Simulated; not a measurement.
SiCO4 in space group I-4 (No. 82; Si on 2a, C on 2c, O on 8g) at seven volumes, plane-wave PAW r²SCAN, shape and atoms relaxed at each. One row is withheld.

```csv
V (Å³/atom),P (GPa),gap on the k-mesh (eV)
9.429,7.63,8.36
9.740,?,?
10.051,2.19,8.06
10.362,-0.01,7.91
10.673,-2.00,7.78
10.984,-3.78,7.65
11.295,-5.35,7.53
```

**Question.** Fit the shown pressures and predict the withheld one.

**Answer.** Third-order Birch–Murnaghan: P = (3/2)B₀(x^(7/2) − x^(5/2))[1 + (3/4)(B′ − 4)(x − 1)] with x = (V₀/V)^(2/3). Least squares on the six rows gives V₀ = 10.358 Å³/atom, B₀ = 70.49 GPa, B′ = 3.04. At V = 9.740, x = 1.0419 and P = 4.76 GPa. The run itself gave 4.73 GPa.

**Question.** Do the same for the gap.

**Answer.** A parabola in y = ln(V/V₀) gives E_g = 7.92 + (-4.6)y + (1)y² eV; at y = -0.0615 that is 8.20 eV. The run gave 8.20 eV.

The start of the workflow was typed in or built on a structure type; neither database checked (COD, Materials Project) lists it. Its standing as an ambient phase is unchecked. The r²SCAN relaxation kept the symmetry of its start; whether a distortion lowers the energy is not shown.

Potentials: the later of the program's two PAW sets.
